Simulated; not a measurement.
A thin piezoelectric film on a fast substrate raises the frequency that a given finger pitch reaches and keeps the wave at the surface.

The yardstick is 4H-SiC. Isotropic (polycrystal) averages. Wavelength 1.2 μm (twice a pitch of 0.6 μm); target 5 GHz. All rows have a gap at this level.

Methods, by column: v_l, v_t: r²SCAN, elastic tensor, Hill average; density: r²SCAN, relaxed cell.

Started from generated or typed cells, with no claim that the phase is known: Al2O3 (bixbyite). Runs started from generated or typed cells of the structure named: MgO; BP; TiO2; GaAs; 4H-SiC; 3C-SiC. Over 15 meV/atom above the lowest phase of their formula at hand: Al2O3 (bixbyite) (40 meV/atom, r²SCAN). Spin–orbit coupling is left out unless named.

| crystal | v_l (km/s) | v_t (km/s) | density (g/cm³) |
|---|---|---|---|
| α-quartz SiO2 | 6.07 | 4.09 | 2.64 |
| MgO (rock salt) | 9.82 | 6.12 | 3.60 |
| BP (zinc blende) | 11.62 | 7.65 | 2.97 |
| LiH (rock salt) | 10.78 | 7.35 | 0.82 |
| Al2O3 (bixbyite) | 10.48 | 6.07 | 3.86 |
| TiO2 (Pbca) | 9.03 | 4.67 | 4.12 |
| GaAs (zinc blende) | 5.08 | 3.01 | 5.28 |
| 4H-SiC, reference | 12.43 | 7.92 | 3.22 |
| 3C-SiC | 12.44 | 7.94 | 3.22 |

Working rules: ν = (v_l² − 2v_t²)/(2(v_l² − v_t²)); v_R ≈ v_t (0.87 + 1.12ν)/(1 + ν); f = v_R/wavelength; pitch = v_R/2f.

### Question
Compute Poisson ratio, Rayleigh speed, frequency and pitch for the target for TiO2, showing the steps.

### Answer

ν = (9.03² − 2 × 4.67²)/(2 × (9.03² − 4.67²)) = 0.317; v_R = 4.67 × (0.87 + 1.12 × 0.317)/(1 + 0.317) = 4.344 km/s; f = 4.344/1.2 = 3.62 GHz; pitch for the target: 500 × 4.344/5 = 434 nm.

### Question
Put the candidates in order of Rayleigh speed, highest first.

### Answer
The same steps for every row:

| crystal | Poisson ratio | Rayleigh speed (km/s) | frequency (GHz) | pitch for the target (nm) |
|---|---|---|---|---|
| α-quartz SiO2 | 0.084 | 3.638 | 3.03 | 364 |
| MgO (rock salt) | 0.182 | 5.560 | 4.63 | 556 |
| BP (zinc blende) | 0.118 | 6.857 | 5.71 | 686 |
| LiH (rock salt) | 0.066 | 6.508 | 5.42 | 651 |
| Al2O3 (bixbyite) | 0.248 | 5.582 | 4.65 | 558 |
| TiO2 (Pbca) | 0.317 | 4.344 | 3.62 | 434 |
| GaAs (zinc blende) | 0.229 | 2.759 | 2.30 | 276 |
| 4H-SiC, reference | 0.158 | 7.161 | 5.97 | 716 |
| 3C-SiC | 0.156 | 7.176 | 5.98 | 718 |

In order of Rayleigh speed, highest first: 3C-SiC (7.176 ± 0.28) ≈ 4H-SiC (7.161 ± 0.27) ≈ BP (6.857 ± 0.26) ≈ LiH (6.508 ± 0.24), Al2O3 (bixbyite) (5.582 ± 0.22) ≈ MgO (5.560 ± 0.22), TiO2 (4.344 ± 0.18), α-quartz SiO2 (3.638 ± 0.14), GaAs (2.759 ± 0.11). The ± follows from allowances picked for this note (v_l 3 %, v_t 3 %, 3 % for the model), carried to first order and added in quadrature; ≈ joins neighbours closer than their two ± added in quadrature. At the edge of that rule, so that a last digit could turn the call: BP and LiH. 0 of the 8 others clearly beat the reference on this figure.

### Question
How does Rayleigh speed go with density in this set, and what is the usual reason?

### Answer
The usual expectation is that Rayleigh speed falls with density (speed goes as √(modulus/density), and light-element solids have the best ratio). These rows show that weakly (rank correlation −0.43 over 9 rows); without α-quartz SiO2 it is −0.75.

Single-crystal speeds depend on cut and direction, and the film changes the speed. Where several phases of a formula are at hand, those over 0.1 eV/atom above the lowest were not drawn (by r²SCAN where it compared them, else by the largest value; a layered or molecular lowest phase counts only with a dispersion term); other phases could lie lower still. The rows are a sample of crystals with v_t over 3 km/s, picked without regard to agreement with measurement. Limits of the draw: gap over 0.3 eV, v_l over 1.45 v_t, v_t over 3 km/s; for moduli and speeds, an anisotropy index under 2.5, no layered crystals; no unfamiliar magnets, and cubic perovskites only if shown or known to be stable. As a rule kept out of such tables: 4f compounds, open-shell compounds run without a Hubbard term, cells found unstable in the tests at hand, cells close to a higher symmetry, and runs set to a pressure or over 12 % in volume from the crystal's fullest run.
